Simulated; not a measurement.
LaN (zinc blende, F-43m), plane-wave PAW PBEsol. The conduction-band minimum lies at Γ, with 1 equivalent valley. Second derivatives d²E/dk² of the lowest band at one valley (eV·Å²), along Cartesian directions:

```json
[
 {"direction": "[100]", "d²E/dk²": "19.66"},
 {"direction": "[010]", "d²E/dk²": "19.66"},
 {"direction": "[001]", "d²E/dk²": "19.66"},
 {"direction": "[110]", "d²E/dk²": "19.66"},
 {"direction": "[101]", "d²E/dk²": "19.66"},
 {"direction": "[011]", "d²E/dk²": "19.66"}
]
```

### Question
Find the principal effective masses, the density-of-states mass and the conductivity mass.

### Answer
Off-diagonal terms follow from H_xy = H[110] − (H_xx + H_yy)/2, and m*/mₑ = 7.620 eV·Å² over each eigenvalue: 0.39, 0.39, 0.39. One valley's DOS mass (m₁m₂m₃)^(1/3) = 0.39, conductivity mass 3/(Σ 1/mᵢ) = 0.39 mₑ.

### Question
What effective density of states Nc follows at 300 K for parabolic valleys?

### Answer
Nc = 2.509e19 × 1 × (0.39)^(3/2) ≈ 6.1e18 cm⁻³.

### Question
With the computed static dielectric constant 18.9 (mean of the diagonal), estimate a hydrogenic donor's binding energy and radius.

### Answer
E = 13.606 eV × 0.39/18.9² ≈ 15 meV; a = 0.529 Å × ε/m* ≈ 26 Å. Semilocal masses tend to be too small where the gap is.

### Question
With ε∞ = 8.46 and ω_LO = 513 cm⁻¹, what Fröhlich coupling constant follows?

### Answer
α = (1/ε∞ − 1/ε0) √(m* × 13.606 eV/ħω_LO) = 0.60.

The start of the workflow was typed in or built on a structure type; neither database checked (COD, Materials Project) lists it. COD files the formula under space group No. 225, so this cell is another polymorph or a model. Whether it is the stable phase at ambient conditions was not checked. The PBEsol relaxation kept the symmetry of its start; phonons on a q-mesh show no instability. Spin–orbit coupling is left out wherever it is not named.

Potentials: the earlier of the program's two PAW sets. The files were generated under PBE; for other functionals the program regenerates the frozen cores, and for LDA and PBEsol the local potential too.
